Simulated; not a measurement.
Input file of a DFT run on AcBi with the program:

```yaml
crystal:
  lattice:
    - [5.7031804804, 0.0, 0.0]
    - [0.0, 5.7031804804, 0.0]
    - [0.0, 0.0, 6.7221818076]
  atoms:
    - { symbol: Ac, position: [0.0, 0.5, 0.0] }
    - { symbol: Ac, position: [0.5, 0.0, 0.5] }
    - { symbol: Bi, position: [0.0, 0.0, 0.25] }
    - { symbol: Bi, position: [0.0, 0.0, 0.75] }
basis:
  ecutwfc: 600
  ecutrho_ratio: 5
kpoints:
  mp_grid: { grid: [6, 6, 6] }
  band_path:
    path:
      - [[0.0, 0.0, 0.0], [0.0, 0.5, 0.0], [0.5, 0.5, 0.0], [0.0, 0.0, 0.0], [0.0, 0.0, 0.5], [0.0, 0.5, 0.5], [0.5, 0.5, 0.5], [0.0, 0.0, 0.5]]
      - [[0.0, 0.5, 0.0], [0.0, 0.5, 0.5]]
      - [[0.5, 0.5, 0.0], [0.5, 0.5, 0.5]]
    npoints: 14
hamiltonian:
  xc: pbesol
scf:
  occupations: { method: gaussian, width: 0.05 }
  n_extra_bands: 25
output:
  forces: true
  stress: true
  eigenvalues: true
  populations: true
  hubbard: { sites: [{ species: Ac, l: f }] }
  dos: { projected: true, de: 0.02, nscf_kmesh: { grid: [9, 9, 9] } }
  bader: false
```

The start was a prototype's sites filled with these elements, not a measured cell.

Before reading the output: what should come out?

Pressure 0.0 GPa, gap on the mesh zero (metallic) (PBEsol, scalar-relativistic).

What the program printed, in part:

```
scf.n_extra_bands = 25 over 36 filled bands (N_el = 72.0): the run solves 61 bands
Pseudopotentials: kind: paw
Pseudopotential: Ac, paw, valence charge 21, recommended cutoff 590 eV (normal), Ac.paw
Pseudopotential: Bi, paw, valence charge 15, recommended cutoff 420 eV (normal), Bi.paw
Crystal: 4 atoms, lattice volume = 218.647 Å³
Basis set: ecut = 600 eV, 7287 PW (Γ), exchange–correlation on 108×108×128 points (8 copies of the dense FFT grid, shifted against one another)
Bands: 61, of which v1, the nominal top of the filled ones, is band 36 counted from 1 (35 counted from 0)
Symmetry: 16 space group operations
Space group: P42/mmc (ITA 131), of the structure as read, at distance tolerance 6.0e-5 Å
k-points: 40 of 216
Initial density: superposition of atomic densities (chi_scale 0.1, normalization cell, long waves kept (reshape's long-wave potential 0.00 eV rms))
Initial wavefunctions: pseudopotential atomic-orbital guess
Functional: x = pbesol(κ = 0.804, μ = 0.12346), c = pbesol(β = 0.046)
```

```
SCF iter   1: F=—  HF=-56202.693158 eV  |F-HF|=—  |Δ(HF+E_count)|=         —  Δρ=3.38e-2  dr2=4.74e0
SCF iter   2: F=—  HF=-56202.101322 eV  |F-HF|=—  |Δ(HF+E_count)|=   5.92e-1  Δρ=2.79e-2  dr2=3.56e0
SCF iter   3: F=—  HF=-56201.027609 eV  |F-HF|=—  |Δ(HF+E_count)|=    1.07e0  Δρ=4.06e-3  dr2=8.00e-2
SCF iter   4: F=—  HF=-56201.014818 eV  |F-HF|=—  |Δ(HF+E_count)|=   1.28e-2  Δρ=1.39e-3  dr2=6.17e-3
SCF iter   5: F=—  HF=-56201.015816 eV  |F-HF|=—  |Δ(HF+E_count)|=   9.98e-4  Δρ=4.13e-4  dr2=7.69e-4
SCF iter   6: F=—  HF=-56201.015901 eV  |F-HF|=—  |Δ(HF+E_count)|=   8.51e-5  Δρ=1.98e-4  dr2=9.57e-5
SCF iter   7: F=—  HF=-56201.015929 eV  |F-HF|=—  |Δ(HF+E_count)|=   2.82e-5  Δρ=4.45e-5  dr2=1.09e-5
SCF iter   8: F=-56201.015929 eV  HF=-56201.015929 eV  |F-HF|=2.22e-8  |Δ(HF+E_count)|=   4.38e-8  Δρ=6.72e-6  dr2=7.18e-8
```

```
SCF 1 converged in 8 iterations: F = -56201.015929 eV  dr2 = 7.18e-8
NSCF: frozen V_eff on 129 k-points
NSCF: frozen V_eff on 75 k-points
SCF converged after 8 iterations
Free energy (F): -56201.015929 eV
E sigma→0 (E₀):  -56201.012732 eV
Entropy (-TS):   -0.006395 eV (-1.599 meV/atom)
Fermi energy:    7.682091 eV
--- Per-component energies (eV) ---
  E_band       = -1810.188857
  E_kinetic    = 1398.527242
  E_local      = -12441.426694  (includes V_loc(G=0)·N_el)
  E_nonlocal   = 2386.826852
  E_hartree    = 4512.908019
  E_xc         = -1523.741949
  E_vxc        = -730.528083  (∫ρ·V_xc dr)
  E_paw        = -43977.888584  (= ΣΔE_a)
  E_vpaw       = -1449.398849  (= ΣTr[D̂ρ^β])
  E_aug_tail   = 0.001372  (compensation charges beyond the density's cutoff)
  E_ewald      = -6556.870915
  E_core_change = 0.655122  (= ΣΔE_core)
  E_smearing   = -0.006395  (= −TS)
--- Forces (eV/Å), atoms counted from 1 ---
  atom   1  Ac     0.00000000     0.00000000     0.00000000
  atom   2  Ac     0.00000000     0.00000000     0.00000000
  atom   3  Bi     0.00000000     0.00000000     0.00000000
  atom   4  Bi     0.00000000     0.00000000     0.00000000
--- Stress (GPa, compression-positive) ---
       -0.006747       0.000000       0.000000
        0.000000      -0.006747       0.000000
        0.000000       0.000000       0.013463
  P = ⅓ Tr σ =  0.0000 GPa ( 0.000 kbar)
--- Löwdin populations: 4 sites ---
  site symbol       q [e]
     0     Ac     20.7788
     1     Ac     20.7788
     2     Bi     15.1625
     3     Bi     15.1625
--- Occupation matrices: 2 shells (Löwdin-built; ε = 2.00e-2, provisional) ---
  Ac0 f_5F -      Tr n = 0.1452  λ = 0.003 0.005 0.013 0.023 0.028 0.033 0.039
  Ac1 f_5F -      Tr n = 0.1452  λ = 0.003 0.005 0.013 0.023 0.028 0.033 0.039
```

It took of the order of 4 core-minutes on a shared host.

Total energies depend on the potentials used, so only differences within one code and one set of settings carry meaning.

No spin–orbit coupling, a notable omission for heavy elements.
